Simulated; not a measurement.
CrCuP2Se6:
```
CELL_PARAMETERS angstrom
      3.04827     5.28628     0.00000
     -3.04827     5.28628     0.00000
     -1.97429     0.00000     6.40640
ATOMIC_POSITIONS crystal
  Cr 0.33198 0.33198 0.00000
  Cu 0.67228 0.67228 0.00000
  P  0.05449 0.94431 0.17071
  P  0.94431 0.05449 0.82929
  Se 0.09433 0.55910 0.24794
  Se 0.55910 0.09433 0.75206
  Se 0.42559 0.93261 0.24796
  Se 0.93261 0.42559 0.75204
  Se 0.71868 0.26663 0.24609
  Se 0.26663 0.71868 0.75391
```
The run started spin-polarised and ended ferromagnetic.

Relaxed with LDA. Special points in fractions of this cell's reciprocal vectors: Γ (0.000, 0.000, 0.000); Y (0.500, 0.500, 0.000); M (0.500, 0.500, 0.500); A (0.000, 0.000, 0.500); L2 (0.000, 0.500, 0.500); V2 (0.000, 0.500, 0.000).

Task: List the band energies nearest the valence-band maximum at these points for the unnamed program at the LDA level (PAW).

Result: In eV from the valence-band maximum; about four levels below and three above (degenerate sets whole), none deeper than 8.9 eV; points with the same levels are listed once.

```csv
k,below,above
Γ ↑,-1.00 -0.95 -0.55 -0.35,1.03 1.15 1.22
Y ↑,-1.21 -0.94 -0.75 -0.10,0.90 1.04 1.55
M ↑,-1.26 -0.92 -0.78 -0.46,0.60 0.81 1.37
A ↑,-1.03 -1.03 -0.53 -0.29,1.09 1.24 1.42
L2 ↑,-1.23 -1.02 -0.69 -0.34,0.73 1.07 1.52
V2 ↑,-1.15 -1.02 -0.74 -0.29,0.65 0.81 1.36
Γ ↓,-1.27 -1.20 -0.52 -0.43,0.62 0.86 0.95
Y ↓,-1.96 -1.46 -0.72 -0.13,0.11 0.81 0.86
M ↓,-2.01 -1.76 -0.72 -0.67,0.35 0.65 1.05
A ↓,-1.35 -1.34 -0.49 -0.35,0.50 0.86 0.95
L2 ↓,-2.05 -1.72 -0.59 -0.51,0.20 0.62 1.01
V2 ↓,-1.94 -1.59 -0.79 -0.36,0.30 0.75 0.94
```

Space group C2. The workflow started from a Materials Project entry (that database holds measured and hypothetical structures alike); the Crystallography Open Database copy checked does not list it. With Cr and Cu taken as one species the cell has the higher symmetry C2/m, so it may be an ordered model of a mixed-site phase. Whether it is the stable phase at ambient conditions was not checked. The cell was relaxed with LDA under the symmetry of its start; whether a distortion lowers the energy is not shown. Spin order of the final state: ferromagnetic, the only order run, not a proven ground state. No Hubbard U is applied. A crystal of weakly bound layers computed without a dispersion correction: the cell and the soft elastic constants depend strongly on that. Scalar-relativistic: spin–orbit coupling is off unless named, which matters more the heavier the elements.

Potentials: the later of the program's two PAW sets.
